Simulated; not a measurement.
Consider the following.

CrIr₃:
```xyz
4
Lattice="3.8060 0.0000 0.0000 0.0000 3.8060 0.0000 0.0000 0.0000 3.8060" Properties=species:S:1:pos:R:3 pbc="T T T"
Cr     0.0000     0.0000     0.0000
Ir     0.0000     1.9030     1.9030
Ir     1.9030     0.0000     1.9030
Ir     1.9030     1.9030     0.0000
```
The run is spin-polarised.

This is the r²SCAN-relaxed structure.

All from the unnamed program at the r²SCAN level (PAW), unless another level is named. Predict the magnetic order.

ferrimagnetic.

Space group Pm-3m (Cu3Au type). The workflow started from a Materials Project entry (that database holds measured and hypothetical structures alike); the Crystallography Open Database copy checked does not list it. With Cr and Ir taken as one species the cell has the higher symmetry Fm-3m, so it may be an ordered model of a mixed-site phase. Whether it is the stable phase at ambient conditions was not checked. The cell was relaxed with r²SCAN under the symmetry of its start, as lowered by the spin order; whether a distortion lowers the energy is not shown. The final state is ferrimagnetic, chosen from 4 collinear starts compared on coarse meshes (ties went to the first, and starts can fall back to one state), not a proven ground state. Other orbital occupations within this spin state were not tried. For itinerant 3d metals, meta-GGAs of the SCAN family and hybrids are commonly reported to give too large moments. Spin–orbit coupling is left out wherever it is not named.

Potentials: the later of the program's two PAW sets.
